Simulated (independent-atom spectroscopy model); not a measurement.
## Data sheet for ZrGa₃ from an independent-atom model

Density 7.247 g/cm³ (from a cell in the Crystallography Open Database); formula mass 300 g/mol; mass fractions Zr 30.4 %, Ga 69.6 %.

**Electron backscattering and penetration.** Monte Carlo simulation with 6000 electron tracks, free-atom Dirac elastic cross sections and the Joy-Luo stopping power; no straggling, secondaries or channelling.

Beam tilt 60° from the normal.

| beam (keV) | backscatter coefficient | mean exit energy / beam energy | depth holding 99 % of tracks (nm) | median deposition depth (nm) | radius holding 90 % of exits (nm) |
| --- | --- | --- | --- | --- | --- |
| 2 | 0.50 | 0.74 | 32 | 7.2 | 20 |
| 7 | 0.52 | 0.78 | 210 | 53 | 130 |
| 25 | 0.54 | 0.79 | 1700 | 440 | 1000 |

**Microprobe k-ratios.** Simulated microprobe data: single-scattering Monte Carlo (8000 tracks, Dirac elastic cross sections, Joy-Luo stopping), k-ratios against notional pure-element standards, absorption on the way out, no fluorescence or Coster-Kronig feeding. H to Be give no line.

Beam 5 keV at normal incidence, take-off angle 40°.

```tsv
line	mass share (%)	k-ratio	k / mass fraction	escaping fraction	mean depth (nm)
Zr Lα	30.4	0.279	0.92	0.94	32
Ga Lα	69.6	0.690	0.99	0.92	39
```

Of two timed runs behind this (inputs of 4 atoms), the shorter took 0.2 s of wall time and the longer 0.79 s, on one thread of Intel Xeon at 2.6 GHz (Ice Lake). The hosts were shared with other jobs.
